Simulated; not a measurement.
# Structure relaxation, AlNi3

The start is a database structure of AlNi3 (Materials Project). A full variable-cell relaxation at zero pressure is run with PBE (plane waves to 420 eV, PAW, scalar-relativistic). The first steps use a coarse 9×9×9 k-mesh.

Initial structure:
```
AlNi3
1.0
    3.52305     0.00000     0.00000
    0.00000     3.52305     0.00000
    0.00000     0.00000     3.52305
Al Ni
1 3
Direct
  0.00000   0.00000   0.00000
  0.00000   0.50000   0.50000
  0.50000   0.00000   0.50000
  0.50000   0.50000   0.00000
```
Spin-polarised start, with parallel moments on Ni.

Q: What pressure does the first self-consistent step give?

A: +7.3 GPa (positive: the cell is compressed).

Q: How much energy is released per atom?

A: 0.01 eV/atom.

Q: How do the shortest distances between atoms change?

A: The closest pairs of elements (up to four, under 3.6 Å), start → end: Al–Ni 2.49 → 2.52 Å; Ni–Ni 2.49 → 2.52 Å; Al–Al 3.52 → 3.57 Å.

Q: What magnetic moments remain?

A: Net 0.18 μB/atom, ferromagnetic.

Q: Write out the relaxed structure.

A: 
```cif
data_AlNi3
_chemical_formula_sum 'Al1 Ni3'
_space_group_name_H-M_alt 'Pm-3m'
_space_group_IT_number 221
_space_group_name_Hall '-P 4 2 3'
_cell_length_a 3.56683
_cell_length_b 3.56683
_cell_length_c 3.56683
_cell_angle_alpha 90.000
_cell_angle_beta 90.000
_cell_angle_gamma 90.000
loop_
_atom_site_label
_atom_site_type_symbol
_atom_site_symmetry_multiplicity
_atom_site_Wyckoff_symbol
_atom_site_fract_x
_atom_site_fract_y
_atom_site_fract_z
_atom_site_occupancy
Al1 Al 1 a 0.00000 0.00000 0.00000 1
Ni1 Ni 3 c 0.00000 0.50000 0.50000 1
```

The space group stays Pm-3m (No. 221) (the run could not lower it); the end is Cu3Au type, with 4 atoms in the primitive magnetic cell. Final values are on a 13×13×13 k-mesh of the relaxed cell. Spin state reached: ferromagnetic (net 0.18 μB/atom), from parallel starting moments; other spin orders were not run from this start.

The run could not lose the symmetry of its start.

All atoms sit on sites fixed by symmetry, so only the cell could relax.
